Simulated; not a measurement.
Input:

Input:
```yaml
crystal:
  lattice:
    - [0.0, 2.3102330184, 2.3102330184]
    - [2.3102330184, 0.0, 2.3102330184]
    - [2.3102330184, 2.3102330184, 0.0]
  atoms:
    - { symbol: Ir, position: [0.0, 0.0, 0.0] }
    - { symbol: C, position: [0.75, 0.75, 0.75] }
kpoints:
  mp_grid: { grid: [15, 15, 15] }
basis: { xc_grid: 2 }
hamiltonian:
  xc: pbe
  pseudopotentials: { paw: { folder: ./paw }, kind: paw }
scf:
  occupations: { method: gaussian, width: 0.05 }
relax:
  f_tol: 0.01
  max_steps: 60
  cell: { stress_tol: 0.015 }
output: { eigenvalues: true }
```

Output (shortened):

```
Pseudopotential: Ir, paw, valence charge 17
Pseudopotential: C, paw, valence charge 4
Functional definition: PBE
Crystal: 2 atoms, lattice volume = 24.660 Å³
Basis set: ecut = 420 eV, 531 PW (Γ), exchange–correlation on 48×48×48 points (8 copies of the dense FFT grid, shifted against one another)
Bands: 15, of which v1, the nominal top of the filled ones, is band 11 counted from 1 (10 counted from 0)
Symmetry: 24 space group operations
Space group: F-43m (ITA 216), of the structure as read, at distance tolerance 2.9e-5 Å
k-points: 120 of 3375 (time reversal used)
SCF iter   1: F=—  HF=-12187.310748 eV  |F-HF|=—  |Δ(HF+E_count)|=         —  Δρ=9.75e-2  dr2=2.41e0  ethr=3.10e-3  ⟨swp⟩=4.7  Hψ=8505  notcnv=0
preconditioner: auto → none
SCF iter   2: F=—  HF=-12187.036900 eV  |F-HF|=—  |Δ(HF+E_count)|=   2.74e-1  Δρ=6.48e-2  dr2=1.23e0  ethr=3.10e-3  ⟨swp⟩=2.0  Hψ=3114  notcnv=0  defer=16
SCF iter   3: F=—  HF=-12186.742444 eV  |F-HF|=—  |Δ(HF+E_count)|=   2.94e-1  Δρ=7.84e-3  dr2=3.61e-3  ethr=3.10e-3  ⟨swp⟩=2.1  Hψ=2958  notcnv=0  defer=16
SCF iter   4: F=—  HF=-12186.743658 eV  |F-HF|=—  |Δ(HF+E_count)|=   1.21e-3  Δρ=1.23e-3  dr2=3.82e-4  ethr=1.72e-5  ⟨swp⟩=2.6  Hψ=4072  notcnv=0  defer=61
SCF iter   5: F=—  HF=-12186.743561 eV  |F-HF|=—  |Δ(HF+E_count)|=   9.71e-5  Δρ=1.75e-4  dr2=4.78e-6  ethr=1.82e-6  ⟨swp⟩=2.6  Hψ=2739  notcnv=0  defer=61
SCF iter   6: F=—  HF=-12186.743559 eV  |F-HF|=—  |Δ(HF+E_count)|=   2.07e-6  Δρ=2.66e-5  dr2=4.99e-8  ethr=4.76e-10  ⟨swp⟩=6.1  Hψ=9435  notcnv=0
SCF iter   7: F=-12186.743559 eV  HF=-12186.743559 eV  |F-HF|=3.89e-10  |Δ(HF+E_count)|=   9.19e-8  Δρ=1.37e-6  dr2=1.43e-10  ethr=2.38e-10  ⟨swp⟩=2.5  Hψ=6503  notcnv=0
SCF 1 converged in 7 iterations: F = -12186.743559 eV  dr2 = 1.43e-10
relax step   1: F+E_penalty+E_count = -12186.74355885 eV  Δ(F+E_penalty+E_count) = +0.000e0 eV  max|allowed force component| = 7.546e-17 eV/Å  Δτ_max = 0.0000 Å  P = +0.068 GPa  Ω = 24.660 Å³  (7 SCF iters, dr2 threshold 1.00e-7 eV, accepted)
Crystal: 2 atoms, lattice volume = 24.667 Å³
iter 1 solved again at ethr=5.12e-9 eV; its pass at ethr=3.10e-3 eV (dr2=1.08e-6 eV) is discarded
SCF iter   1: F=—  HF=-12186.743553 eV  |F-HF|=—  |Δ(HF+E_count)|=         —  Δρ=5.98e-5  dr2=1.13e-6  ethr=5.12e-9  ⟨swp⟩=2.7  Hψ=10282  notcnv=0
preconditioner: auto → none
SCF iter   2: F=—  HF=-12186.743553 eV  |F-HF|=—  |Δ(HF+E_count)|=   5.57e-7  Δρ=2.35e-5  dr2=1.75e-7  ethr=5.12e-9  ⟨swp⟩=1.0  Hψ=1835  notcnv=0
iter 3 did not close the SCF: its close was put off for the readings that it lacked (scf_convergence_deferred on its scf_iter line)
SCF iter   3: F=-12186.743553 eV  HF=-12186.743553 eV  |F-HF|=3.80e-10  |Δ(HF+E_count)|=   4.22e-8  Δρ=2.40e-6  dr2=9.27e-10  ethr=8.31e-10  ⟨swp⟩=1.4  Hψ=2004  notcnv=0
iter 4 did not close the SCF: its close was put off for the readings that it lacked (scf_convergence_deferred on its scf_iter line)
SCF iter   4: F=-12186.743553 eV  HF=-12186.743553 eV  |F-HF|=1.09e-11  |Δ(HF+E_count)|=  2.00e-10  Δρ=5.44e-7  dr2=4.69e-11  ethr=4.41e-12  ⟨swp⟩=2.3  Hψ=2679  notcnv=0
iter 5 did not close the SCF: its close was put off for the readings that it lacked (scf_convergence_deferred on its scf_iter line)
SCF iter   5: F=-12186.743553 eV  HF=-12186.743553 eV  |F-HF|=0.00e0  |Δ(HF+E_count)|=  5.46e-12  Δρ=8.61e-8  dr2=1.43e-12  ethr=1.00e-12  ⟨swp⟩=1.0  Hψ=1800  notcnv=0
SCF iter   6: F=-12186.743553 eV  HF=-12186.743553 eV  |F-HF|=0.00e0  |Δ(HF+E_count)|=  5.46e-12  Δρ=1.62e-8  dr2=2.28e-14  ethr=1.00e-12  ⟨swp⟩=1.0  Hψ=4081  notcnv=0
SCF 2 converged in 6 iterations: F = -12186.743553 eV  dr2 = 2.28e-14
relax step   2: F+E_penalty+E_count = -12186.74355308 eV  Δ(F+E_penalty+E_count) = +5.775e-6 eV  max|allowed force component| = 4.713e-17 eV/Å  Δτ_max = 0.0000 Å  P = -0.006 GPa  Ω = 24.667 Å³  energy of the carried Pulay correction = -7.067e-6 eV  (6 SCF …
Crystal: 2 atoms, lattice volume = 24.667 Å³
iter 1 solved again at ethr=5.80e-8 eV; its pass at ethr=3.10e-3 eV (dr2=1.22e-5 eV) is discarded
SCF iter   1: F=—  HF=-12186.743552 eV  |F-HF|=—  |Δ(HF+E_count)|=         —  Δρ=6.82e-7  dr2=1.22e-10  ethr=5.80e-8  ⟨swp⟩=3.0  Hψ=13680  notcnv=0
preconditioner: auto → none
SCF iter   2: F=—  HF=-12186.743553 eV  |F-HF|=—  |Δ(HF+E_count)|=   9.47e-7  Δρ=3.84e-7  dr2=4.05e-11  ethr=1.00e-12  ⟨swp⟩=3.0  Hψ=3874  notcnv=0
SCF iter   3: F=—  HF=-12186.743553 eV  |F-HF|=—  |Δ(HF+E_count)|=  7.28e-12  Δρ=2.43e-7  dr2=1.58e-11  ethr=1.00e-12  ⟨swp⟩=1.0  Hψ=1800  notcnv=0
SCF iter   4: F=—  HF=-12186.743553 eV  |F-HF|=—  |Δ(HF+E_count)|=    0.00e0  Δρ=1.50e-7  dr2=5.88e-12  ethr=1.00e-12  ⟨swp⟩=1.0  Hψ=1800  notcnv=0
SCF iter   5: F=—  HF=-12186.743553 eV  |F-HF|=—  |Δ(HF+E_count)|=  3.64e-12  Δρ=8.47e-8  dr2=1.85e-12  ethr=1.00e-12  ⟨swp⟩=1.0  Hψ=1800  notcnv=0
iter 6 did not close the SCF: its close was put off for the readings that it lacked (scf_convergence_deferred on its scf_iter line)
SCF iter   6: F=-12186.743553 eV  HF=-12186.743553 eV  |F-HF|=5.46e-12  |Δ(HF+E_count)|=  1.82e-12  Δρ=3.44e-8  dr2=3.07e-13  ethr=1.00e-12  ⟨swp⟩=1.0  Hψ=1800  notcnv=0
iter 7 did not close the SCF: its close was put off for the readings that it lacked (scf_convergence_deferred on its scf_iter line)
SCF iter   7: F=-12186.743553 eV  HF=-12186.743553 eV  |F-HF|=1.82e-12  |Δ(HF+E_count)|=  1.82e-12  Δρ=1.07e-8  dr2=3.00e-14  ethr=1.00e-12  ⟨swp⟩=1.0  Hψ=1800  notcnv=0
iter 8 did not close the SCF: its close was put off for the readings that it lacked (scf_convergence_deferred on its scf_iter line)
SCF iter   8: F=-12186.743553 eV  HF=-12186.743553 eV  |F-HF|=1.82e-12  |Δ(HF+E_count)|=  3.64e-12  Δρ=6.99e-9  dr2=1.28e-14  ethr=1.00e-12  ⟨swp⟩=1.0  Hψ=1800  notcnv=0
iter 9 did not close the SCF: its close was put off for the readings that it lacked (scf_convergence_deferred on its scf_iter line)
SCF iter   9: F=-12186.743553 eV  HF=-12186.743553 eV  |F-HF|=3.64e-12  |Δ(HF+E_count)|=  3.64e-12  Δρ=3.72e-9  dr2=3.60e-15  ethr=1.00e-12  ⟨swp⟩=1.0  Hψ=1800  notcnv=0
SCF iter  10: F=-12186.743553 eV  HF=-12186.743553 eV  |F-HF|=1.82e-12  |Δ(HF+E_count)|=  1.82e-12  Δρ=1.35e-11  dr2=0.0  ethr=1.00e-12  ⟨swp⟩=1.9  Hψ=4657  notcnv=0
SCF 3 converged in 10 iterations: F = -12186.743553 eV  dr2 = 0.0
relax step   3: F+E_penalty+E_count = -12186.74355308 eV  Δ(F+E_penalty+E_count) = +0.000e0 eV  max|allowed force component| = 4.163e-17 eV/Å  Δτ_max = 0.0000 Å  P = -0.005 GPa  Ω = 24.667 Å³  stress off target by 5.20e-3 GPa  SCF on the basis re-selected at …
basis re-selected at this cell: Δ(F+E_penalty+E_count) = +0.000e0 eV, ΔP = +0.000 GPa vs the last step
the relaxation is at rest under the 24 symmetry operations that the run kept from its start: a minimum is not shown …
SCF converged after 10 iterations
Stability not checked: this state was not tested for a lower state beside it, because too few of the mixer's solves of this state at the end of the SCF gave a …
Free energy (F): -12186.743553 eV
Harris-Foulkes:  -12186.743553 eV  (|F-HF|=1.82e-12)
Internal energy: -12186.742390 eV  (E = F + TS)
E sigma→0 (E₀):  -12186.742971 eV
Entropy (-TS):   -0.001163 eV (-0.582 meV/atom)
Fermi energy:    17.140718 eV
--- Per-component energies (eV) ---
  E_band       = -193.461048
  E_kinetic    = 623.875706
  E_local      = -1639.740751  (includes V_loc(G=0)·N_el)
  E_nonlocal   = 214.374477
  E_hartree    = 604.692299
  E_xc         = -276.144481
  E_vxc        = -313.137136  (∫ρ·V_xc dr)
  E_paw        = -9365.037367  (= ΣΔE_a)
  E_vpaw       = -288.218341  (= ΣTr[D̂ρ^β])
  E_aug_tail   = 0.000399  (compensation charges beyond the density's cutoff)
  E_ewald      = -2348.762672
  E_smearing   = -0.001163  (= −TS)
  E_closure    = 0.000000  (closes the sum)
  Σ components = -12186.743553   (vs F -12186.743553, Δ=0.00e0)
  [band-id]    e_kinetic+e_local+e_nonlocal+2·e_hartree+e_vxc+e_vpaw+e_augmentation_tail = -193.461048   (vs E_band -193.461048, Δ=-4.78e-9)
--- Forces (eV/Å), atoms counted from 1 ---
  atom   1  Ir     0.00000000     0.00000000     0.00000000
  atom   2  C      0.00000000     0.00000000     0.00000000
  max |Σ_I F_I| component: 5.46e-16 eV/Å
--- Stress (GPa, compression-positive) ---
       -0.005201       0.000000       0.000000
        0.000000      -0.005201       0.000000
        0.000000       0.000000      -0.005201
  P = ⅓ Tr σ = -0.0052 GPa (-0.052 kbar)
--- Band table (eV; the first three rows and the last of 120) ---
  k-point 0: bands = ["-75.6125", "-32.4329", "-32.4329", "-32.4329", "2.9560", "10.4685", "10.4685", "10.4685", "14.7630", "14.7630", "20.5421", "23.3994", "23.3994", "23.3994", "30.7812"]
  k-point 1: bands = ["-75.6123", "-32.4382", "-32.4337", "-32.4337", "3.0351", "10.4203", "10.5104", "10.5104", "14.7376", "14.7376", "20.7217", "23.1973", "23.3709", "23.3709", "30.0795"]
  k-point 2: bands = ["-75.6117", "-32.4532", "-32.4361", "-32.4361", "3.2613", "10.3060", "10.6249", "10.6249", "14.6833", "14.6833", "21.1476", "22.6755", "23.2479", "23.2479", "28.7103"]
  k-point 119: bands = ["-75.6064", "-32.5235", "-32.5086", "-32.4801", "5.4934", "10.4666", "11.6753", "12.7208", "14.3256", "15.1008", "16.3580", "18.2537", "20.1295", "27.9756", "28.8910"]
--- Relaxed structure (2 steps of the walk, 2 accepted, 1 SCFs on fresh bases) ---
  F+E_penalty+E_count = -12186.74355308 eV   max|allowed force component| = 4.163e-17 eV/Å   (the final SCF, on the basis selected at the relaxed cell)
  cell:  # Å, volume = 24.6668 Å³
    - [0.0, 2.3104389675737447, 2.3104389675737447]
    - [2.3104389675737447, 0.0, 2.3104389675737447]
    - [2.3104389675737447, 2.3104389675737447, 0.0]
  atoms:
    - { symbol: Ir, position: [0.0, 0.0, 0.0] }
    - { symbol: C, position: [0.75, 0.75, 0.75] }
```

Cost: roughly 15 core-seconds on shared cores.

The start of the workflow was typed in or built on a structure type; neither database checked (COD, Materials Project) lists it. Whether it is the stable phase at ambient conditions was not checked. The PBE relaxation kept the symmetry of its start; its stability against distortions is not shown here. No spin polarisation was allowed. Its formation energy is positive at this level, so the cell may be metastable or incomplete. Scalar-relativistic: spin–orbit coupling is off unless named, which matters more the heavier the elements.

Potentials: the earlier of the program's two PAW sets.

The program is a plane-wave DFT code.
